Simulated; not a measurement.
WN:
```
CELL_PARAMETERS angstrom
      2.84993     0.00000     0.00000
     -1.42497     2.46811     0.00000
      0.00000     0.00000     2.89448
ATOMIC_POSITIONS crystal
  W  0.00000 0.00000 0.00000
  N  0.66667 0.33333 0.50000
```

Relaxed with r²SCAN. Special points in fractions of this cell's reciprocal vectors: Γ (0.000, 0.000, 0.000); M (0.500, 0.000, 0.000); K (0.333, 0.333, 0.000); A (0.000, 0.000, 0.500); L (0.500, 0.000, 0.500); H (0.333, 0.333, 0.500).

**Question.** List the band energies nearest the Fermi level at these points for plane-wave PAW r²SCAN.

**Answer.** In eV from the Fermi level; about four levels below and three above (degenerate sets whole), none deeper than 8.9 eV; … stands for higher levels left out; points with the same levels are listed once.

| k | below | above |
|---|---|---|
| Γ | -6.70 -6.41 -6.41 -4.90 | 1.50 1.53 1.53 |
| M | -7.61 -5.82 -4.81 | 0.51 2.34 3.20 |
| K | -7.54 -1.90 -1.49 -0.08 | 0.32 5.80 … |
| A | -5.46 -5.46 -2.44 -2.44 -0.15 | 1.71 1.71 … |
| L | -8.34 -7.61 -2.50 | 2.52 3.15 3.18 |
| H | -8.64 -5.94 -2.72 | 2.49 2.58 4.70 |

Space group P-6m2. The cell is a constructed one: a structure type filled with these elements; the Crystallography Open Database files this formula in space group No. 187, but the cells were not matched. Whether it is the stable phase at ambient conditions was not checked. Symmetry was held in the r²SCAN relaxation; its stability against distortions is not shown here. No spin polarisation was allowed. With an odd number of electrons in the cell and no spin polarisation, the count alone makes it a metal. Spin–orbit coupling is left out wherever it is not named.

Potentials: the later of the program's two PAW sets.
